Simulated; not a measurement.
Clean, relaxed (100) surface of TiZn, space group Pm-3m (No. 221) (top face towards +c; atoms held fixed, by place in the list: 1, 2, 3):

```xyz
6
Lattice="3.1454 0.0000 0.0000 0.0000 3.1454 0.0000 0.0000 0.0000 24.8635" Properties=species:S:1:pos:R:3 pbc="T T T"
Ti    1.5727    1.5727    8.5000
Zn    0.0000    0.0000   10.0727
Ti    1.5727    1.5727   11.6454
Zn    0.0000    0.0000   13.2339
Ti    1.5727    1.5727   14.8794
Zn    0.0000    0.0000   16.4404
```

Level of theory: DFT PBE, scalar-relativistic, plane waves, PAW. Settings: cutoff 420 eV, Γ-centred mesh 9×9×1 on the computed 6-atom cell, Gaussian smearing of 0.10 eV; no spin polarisation. The cell repeats along c with a dipole correction in the vacuum.

N (atom) is put at the top (Zn) at (0.00, 0.00) site, one adsorbate per 9.9 Å², and relaxed. E_ads counts from the clean slab and the free adsorbate (spin-polarised where it has unpaired electrons); negative means bound. Heights count from the highest slab atom after relaxation. Bonded neighbours lie within 1.25 times the sum of covalent radii (1.35 for H) and, on that scale, within 12 % of the closest. With the adsorbate the cell is lengthened along c to keep the vacuum.

Q: How strongly does it bind, and where does its anchoring atom end?

A: -0.55 eV; at (0.00, 0.00), 1 bonded neighbour (Zn).

Q: How high does its anchoring atom sit over the highest slab atom, and what is the shortest contact with the surface?

A: 1.80 Å; N–Zn 1.80 Å.

Q: The clean face has a work function of 4.10 eV. How does the adsorbate change it?

A: By +4.00 eV.

Each end is the local minimum or symmetric point that its start leads to. The slab is only 7.9 Å thick, so the energies aren't converged with thickness.

Spin polarisation was left out, and a magnetic state may lie lower.

Wall-clock times, where recorded: PBE cell relaxation (2 atoms), 27 s on one thread of Arm Neoverse N1; PBE single point, 44 s on one thread (processor not recorded); PBE relaxation (4 runs, 6 to 7 atoms), 42 s to 4.2 min each on one thread (processor not recorded). Launch command of the longest: `dft run input.yaml --threads 1 --pin off --max-ram 3072MiB --backend cpu --events-out ev --progress --plain --runs-dir out`. This isn't a like-for-like benchmark. Some hosts were shared, and the program was a development build.
